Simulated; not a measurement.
BaMgF4:
Space group Cmc2₁ (No. 36); a = 4.0915 Å, b = 14.5736 Å, c = 5.8228 Å, α = β = γ = 90.00°

```
atom  site  symmetry       x       y       z
----  ----  --------  ------  ------  ------
Ba      4a       m..  0.0000  0.3492  0.1463
Mg      4a       m..  0.0000  0.0844  0.1898
F       4a       m..  0.0000  0.5791  0.2037
F       4a       m..  0.0000  0.1972  0.3813
F       4a       m..  0.0000  0.0285  0.5087
F       4a       m..  0.0000  0.1636  0.9197
```
(The calculation used a cell of 12 atoms; values per cell refer to that cell.)

Relaxed at zero pressure with plane-wave PAW PBEsol.

Problem. The volume is raised by 3 % and shape and atoms relax at that volume. What pressure results, and how do the axes share the change?

Solution. -1.6 GPa; a 0.3 %, b 1.7 %, c 1.0 %; the energy rises by 2 meV/atom.

Problem. The gap sampled on the k-mesh is 6.99 eV before. And after?

Solution. 6.81 eV.

Problem. Give the new structure.

Solution. 
Space group Cmc2₁ (No. 36); a = 4.1050 Å, b = 14.8180 Å, c = 5.8791 Å, α = 90.00°, β = 90.00°, γ = 90.00°

| atom | site | symmetry | x | y | z |
|---|---|---|---|---|---|
| Ba | 4a | m.. | 0.0000 | 0.3477 | 0.1436 |
| Mg | 4a | m.. | 0.0000 | 0.0831 | 0.1903 |
| F | 4a | m.. | 0.0000 | 0.5794 | 0.2081 |
| F | 4a | m.. | 0.0000 | 0.1963 | 0.3771 |
| F | 4a | m.. | 0.0000 | 0.0294 | 0.5116 |
| F | 4a | m.. | 0.0000 | 0.1605 | 0.9188 |

The phase is kept; no other phase was compared at this pressure.

Space group Cmc2_1. The workflow started from a Materials Project entry (that database holds measured and hypothetical structures alike); the Crystallography Open Database files this formula in space group No. 36, but the cells were not matched. Its standing as an ambient phase is unchecked. The PBEsol relaxation kept the symmetry of its start; of distortions, only those at the zone centre were tested. Scalar-relativistic: spin–orbit coupling is off unless named, which matters more the heavier the elements.

Potentials: the earlier of the program's two PAW sets. The files were generated under PBE; for other functionals the program regenerates the frozen cores, and for LDA and PBEsol the local potential too.
